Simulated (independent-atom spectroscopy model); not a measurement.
## X-ray reflectivity of AlAs / CuO / GaN

Simulated: specular X-ray reflectivity by Parratt recursion with Névot-Croce roughness and Henke factors; no beam divergence or background; θ is the grazing angle of incidence, not 2θ. Photon energy 17479.3 eV; layers from the top.

```
layer  density (g/cm³)  thickness (nm)  roughness of its top (nm)
 AlAs             3.63            21.7                       0.58
  CuO             5.47            12.3                       0.42
  GaN             6.15       substrate                       0.33
```

(θ (°), log₁₀ R): (0.060, -0.02), (0.070, -0.03), (0.080, -0.04), (0.090, -0.04), (0.100, -0.06), (0.110, -0.08), (0.120, -0.13), (0.130, -0.33), (0.140, -0.84), (0.150, -0.28), (0.160, -0.71), (0.170, -1.57), (0.180, -2.04), (0.190, -2.93), (0.200, -2.04), (0.210, -1.66), (0.220, -1.60), (0.230, -1.74), (0.240, -2.08), (0.250, -2.72), (0.260, -3.49), (0.270, -2.88), (0.280, -2.61), (0.290, -2.53), (0.300, -2.50), (0.310, -2.52), (0.320, -2.61), (0.330, -2.84), (0.340, -3.32), (0.350, -4.45), (0.360, -3.56), (0.370, -3.07), (0.380, -2.90), (0.390, -2.90), (0.400, -3.05), (0.410, -3.32), (0.420, -3.71), (0.430, -4.12), (0.440, -4.21), (0.450, -4.02), (0.460, -3.77), (0.470, -3.57), (0.480, -3.45), (0.490, -3.44), (0.500, -3.57), (0.510, -3.87), (0.520, -4.56), (0.530, -5.55), (0.540, -4.31), (0.550, -3.95), (0.560, -3.84), (0.570, -3.87), (0.580, -4.00), (0.590, -4.19), (0.600, -4.43), (0.610, -4.75), (0.620, -5.26), (0.630, -5.32), (0.640, -4.71), (0.650, -4.35)

The reflectivity stays below one half from 0.16° on. Away from its ends the grid shows 7 minima deeper than 0.02 in log₁₀ R, and log₁₀ R is -4.4 at 0.65°.
